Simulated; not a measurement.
Trial structure of Sc₃Al, not yet relaxed:

```cif
data_structure
_symmetry_space_group_name_H-M 'P-6m2'
_symmetry_Int_Tables_number 187
_cell_length_a 2.7441
_cell_length_b 2.7441
_cell_length_c 9.8585
_cell_angle_alpha 90.000
_cell_angle_beta 90.000
_cell_angle_gamma 120.000
_cell_volume 64.29
loop_
_atom_site_label
_atom_site_type_symbol
_atom_site_symmetry_multiplicity
_atom_site_Wyckoff_symbol
_atom_site_fract_x
_atom_site_fract_y
_atom_site_fract_z
_atom_site_occupancy
Sc1 Sc 1 a 0.00000 0.00000 0.00000 1
Sc2 Sc 2 h 0.33333 0.66667 0.75479 1
Al1 Al 1 b 0.00000 0.00000 0.50000 1
```

Level of theory: DFT PBE, scalar-relativistic, plane waves, PAW. Plane waves to 420 eV, a k mesh through Γ of 6×6×2 on the computed 4-atom cell and Gaussian smearing (0.10 eV); no spin polarisation.

Formation energies are uncorrected and refer to the elements' standard structures at the same level.

Q: What does a single point on this coarse mesh give?

A: The pressure is 32.3 GPa (the mean over three directions, positive in compression), the largest force is 1.33 eV/Å, and the energy is +0.58 eV/atom against the elements. The shortest distance is 2.74 Å.

Q: Is it a good guess?

A: A rough one: relaxing gains about 0.66 eV/atom (the start's value is from the coarse mesh, so the gain is rough) in 13 ionic steps and ends at −0.08 eV/atom on the finer mesh. The symmetry stays P-6m2 (No. 187). The volume per atom grows by 42.2 %, from 16.1 to 22.8 Å³. The shortest distance goes from 2.74 Å (Al–Al and Sc–Sc) to 3.02 Å (Sc–Al). The ratio c/a of the conventional cell changes by a factor of 0.87. Conventional cell: a = 3.237 Å, c = 10.069 Å. Sc on a site of symmetry -6m2 has 12 Sc at 3.24–3.26 Å; Sc on a site of symmetry 3m has 3 Al at 3.02 Å and 9 Sc at 3.24–3.26 Å; Al is surrounded by 6 Sc at 3.02 Å and 6 Al at 3.24 Å.

The last run used collinear spin, an 18×18×6 mesh (in the run's order of axes) for its 4-atom cell and Gaussian smearing of 0.10 eV. Another magnetic order may lie lower. The relaxation can't lower the symmetry of the start, and the grade says only how near the guess is to its own end. A structure relaxed within its symmetry needn't be a true minimum.

Wall time of the runs with 4 atoms in the input, where recorded: PBE single point (2 runs), 2 to 11 s each; PBE cell relaxation (2 runs), 22 s to 6 min each. They ran on one thread of Arm Neoverse V1. Launch command: `dft run input.yaml --threads 1 --pin off --max-ram 2560MiB --backend cpu --events-out ev --progress --plain --runs-dir out`. This isn't a like-for-like benchmark. The hosts were shared with other jobs. The program was a development build.
